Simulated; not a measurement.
Ce:
```xyz
2
Lattice="3.0212 0.0000 0.0000 -1.5106 2.6164 0.0000 0.0000 0.0000 5.6941" Properties=species:S:1:pos:R:3 pbc="T T T"
Ce     0.0000     1.7443     1.4235
Ce     1.5106     0.8721     4.2706
```

Relaxed with LDA. Special points in fractions of this cell's reciprocal vectors: Γ (0.000, 0.000, 0.000); M (0.500, 0.000, 0.000); K (0.333, 0.333, 0.000); A (0.000, 0.000, 0.500); L (0.500, 0.000, 0.500); H (0.333, 0.333, 0.500).

Question: List the band energies nearest the Fermi level at these points for DFT-LDA with PAW potentials.

Answer: In eV from the Fermi level; about four levels below and three above (degenerate sets whole), none deeper than 8.9 eV; points with the same levels are listed once.

```json
[
 {"k": "Γ", "below": "-2.30 -1.54 -0.39", "above": "0.00 0.14 0.47"},
 {"k": "M", "below": "-2.81 -2.50 -1.70 0.00", "above": "0.15 0.45 0.66"},
 {"k": "K", "below": "-2.67 -0.19 -0.19", "above": "0.34 0.42 0.42"},
 {"k": "A", "below": "-1.02 -1.02 -0.22 -0.22", "above": "0.58 0.58 0.73 0.73 0.73 0.73"},
 {"k": "L", "below": "-2.73 -2.73 -1.77 -1.77", "above": "0.37 0.37 0.68 0.68"},
 {"k": "H", "below": "-1.54 -1.54 -0.96 -0.96", "above": "0.46 0.46 0.72 0.72"}
]
```

Space group P6_3/mmc (hcp (Mg type)). The workflow started from an entry of the Crystallography Open Database (COD), which files this formula under 3 space groups. It is not the phase usual at ambient conditions (space group No. 225). The cell keeps a stress of up to 0.2 GPa. Symmetry was held in the LDA relaxation; whether a distortion lowers the energy is not shown. The workflow began spin-polarised and lost its moments. The volume moved by -35 % from the start of the relaxation. LDA without a U treats the 4f electrons as itinerant and bonding, which shrinks the cell far below the measured one; the levels belong to this collapsed cell, not to cerium with localised 4f electrons. The 4f shell is in the valence. No Hubbard U is applied. Scalar-relativistic: spin–orbit coupling is off unless named, which matters more the heavier the elements.

Potentials: the later of the program's two PAW sets.
